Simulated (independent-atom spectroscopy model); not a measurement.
Simulated characterisation of Rb₂CuCl₄

Density 3.111 g/cm³ (from a cell in the Crystallography Open Database); formula mass 376 g/mol; mass fractions Rb 45.4 %, Cu 16.9 %, Cl 37.7 %.

**X-ray fluorescence.** Simulated primary fluorescence of a thick homogeneous sample (Sherman equation, xraylib cascade cross sections); no secondary enhancement or detector response. Only a fixed set of main lines is modelled (Kα, Kβ; from Sc Lℓ, Lη, Lα, Lβ1-4,6,15, Lγ1-3; from Gd Mα and Mβ, which are rough), and Siegbahn partners within 80 eV are merged at their weighted mean. Lines under 1 keV or 0.3 % are left out.

Conditions: 15 keV photons, incidence 90°, take-off 30° from the surface.

| energy (keV) | assignment | relative intensity | depth (μm) |
| --- | --- | --- | --- |
| 2.622 | Cl Kα1,2 | 1.2 | 1.4 |
| 8.041 | Cu Kα1,2 | 100.0 | 15 |
| 8.905 | Cu Kβ1,3 | 17.0 | 19 |

The depth is the 1/e sampling depth of each line in this geometry.

**Electron mean free paths.** Calculated: TPP-2M for λ, Dirac partial waves of free atoms for elastic scattering, and the effective attenuation length L = λ(1 − 0.738 ω), ω being the single-scattering albedo. The TPP-2M gap parameter is set to 0, which shortens the paths if the solid is an insulator. Both formulas are extrapolated above 2 keV.

TPP-2M valence count per formula unit: 41; free-electron plasmon energy 16.8 eV.

```csv
energy (eV),inelastic λ (nm),elastic (nm),transport (nm),albedo,attenuation length (nm)
200,0.740,0.693,1.92,0.278,0.588
500,1.36,1.13,4.62,0.227,1.13
1200,2.63,1.87,13.9,0.160,2.32
1400,2.97,2.05,17.1,0.148,2.65
1720,3.50,2.34,22.7,0.133,3.16
3000,5.51,3.35,51.1,0.097,5.11
4380,7.54,4.36,91.4,0.076,7.12
5000,8.42,4.78,112,0.070,7.99
```

**X-ray optical constants.** With n = 1 − δ + iβ, δ and β are computed by summing Henke factors over the formula unit; they are rough near edges. The attenuation length counts photoabsorption alone, and no critical angle is given where β exceeds 0.3 δ.

```
hν (eV)          δ          β  attenuation length (μm)  critical angle (°)
   69.2  3.231e-02  9.973e-03                    0.143                   –
  524.9  1.718e-03  7.129e-04                    0.264                   –
   1740  1.562e-04  2.016e-05                     2.81                1.01
   2200  1.083e-04  2.503e-05                     1.79               0.843
 5414.7  2.013e-05  1.563e-06                     11.7               0.364
 6403.8  1.434e-05  8.316e-07                     18.5               0.307
  15800  2.299e-06  1.274e-07                     49.0               0.123
17479.3  1.911e-06  8.830e-08                     63.9               0.112
  17700  1.865e-06  8.435e-08                     66.1               0.111
22162.9  1.200e-06  3.665e-08                      121              0.0888
```

The total electron density is 0.851 per Å³.

**Photoelectron survey.** Peak areas are calculated for a homogeneous solid (computed cross sections, dipole angular factors, TPP-2M paths, tabulated binding energies of the elements, no chemical shifts). The TPP-2M gap parameter is set to 0, which shortens the paths if the solid is an insulator. Listed are full shells bound by more than 14 eV, with kinetic energy above 150 eV and area above 1 % of the strongest (a doublet is listed only if both partners pass the cuts on binding and kinetic energy, and then whole if its stronger partner passes 1 %); Auger lines and the 2s levels of N, O and F are left out, and shallow levels are bands in real solids.

Conditions: photon energy 1486.7 eV, 45° between source and analyser.

| binding energy (eV) | assignment | relative intensity |
| --- | --- | --- |
| 15.3 | Rb 4p3/2 | 10.1 |
| 16.3 | Rb 4p1/2 | 5.3 |
| 18.0 | Cl 3s | 8.5 |
| 30.5 | Rb 4s | 5.8 |
| 75.1 | Cu 3p3/2 | 19.8 |
| 77.3 | Cu 3p1/2 | 10.3 |
| 112.0 | Rb 3d5/2 | 62.6 |
| 113.0 | Rb 3d3/2 | 42.9 |
| 122.5 | Cu 3s | 10.5 |
| 200.0 | Cl 2p3/2 | 70.8 |
| 202.0 | Cl 2p1/2 | 36.3 |
| 239.1 | Rb 3p3/2 | 87.2 |
| 248.7 | Rb 3p1/2 | 45.0 |
| 270.0 | Cl 2s | 68.2 |
| 326.7 | Rb 3s | 34.6 |
| 932.7 | Cu 2p3/2 | 100.0 |
| 952.3 | Cu 2p1/2 | 50.4 |
| 1096.7 | Cu 2s | 24.0 |
